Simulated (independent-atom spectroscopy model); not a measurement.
**X-ray reflectivity of HfN / Zr / SiO₂**

Simulated: specular X-ray reflectivity by Parratt recursion with Névot-Croce roughness and Henke factors; no beam divergence or background; θ is the grazing angle of incidence, not 2θ. Photon energy 10000 eV; layers from the top.

```
layer  density (g/cm³)  thickness (nm)  roughness of its top (nm)
  HfN            13.11            5.94                       0.59
   Zr             5.72            3.54                       0.62
 SiO₂              2.2       substrate                       0.57
```

| θ (°) | log₁₀ R |
| --- | --- |
| 0.1 | -0.04 |
| 0.15 | -0.06 |
| 0.2 | -0.11 |
| 0.25 | -0.18 |
| 0.3 | -0.28 |
| 0.35 | -0.45 |
| 0.4 | -0.71 |
| 0.45 | -1.03 |
| 0.5 | -1.38 |
| 0.55 | -1.69 |
| 0.6 | -1.97 |
| 0.65 | -2.29 |
| 0.7 | -2.72 |
| 0.75 | -3.17 |
| 0.8 | -3.11 |
| 0.85 | -2.87 |
| 0.9 | -2.76 |
| 0.95 | -2.77 |
| 1 | -2.90 |
| 1.05 | -3.12 |
| 1.1 | -3.48 |
| 1.15 | -4.00 |
| 1.2 | -4.59 |
| 1.25 | -4.49 |
| 1.3 | -4.26 |
| 1.35 | -4.21 |
| 1.4 | -4.28 |
| 1.45 | -4.42 |
| 1.5 | -4.58 |
| 1.55 | -4.68 |
| 1.6 | -4.75 |
| 1.65 | -4.82 |
| 1.7 | -4.97 |
| 1.75 | -5.23 |
| 1.8 | -5.66 |
| 1.85 | -6.33 |
| 1.9 | -6.42 |
| 1.95 | -5.98 |
| 2 | -5.79 |
| 2.05 | -5.76 |
| 2.1 | -5.86 |
| 2.15 | -6.07 |
| 2.2 | -6.38 |
| 2.25 | -6.80 |
| 2.3 | -7.21 |
| 2.35 | -7.32 |
| 2.4 | -7.28 |
| 2.45 | -7.32 |
| 2.5 | -7.49 |
| 2.55 | -7.74 |

The reflectivity stays below one half from 0.35° on. Away from its ends the grid shows 4 minima deeper than 0.02 in log₁₀ R, and log₁₀ R is -7.7 at 2.55°.
